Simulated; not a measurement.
With LDA (plane waves, PAW), Be in the bcc (W type) structure (Im-3m) relaxes to a = 2.461 Å.

Electronic character: metallic (no gap).

An equation-of-state fit gives a bulk modulus of 133 GPa. The relaxed-ion elastic constants in GPa are C11 = 187, C12 = 106, C44 = 227. The elastic constants imply a Debye temperature near 1280 K.

The first step of the workflow began from a Materials Project structure, measured or hypothetical; the Crystallography Open Database copy checked does not list it. It is not the phase usual at ambient conditions (space group No. 194). The LDA relaxation kept the symmetry of its start; its stability against distortions is not shown here. As this level gives no gap, shear constants depend on the k-mesh and smearing (Fermi–Dirac, 0.1 eV here).

Potentials: the earlier of the program's two PAW sets. The files were generated under PBE; for other functionals the program regenerates the frozen cores, and for LDA and PBEsol the local potential too.
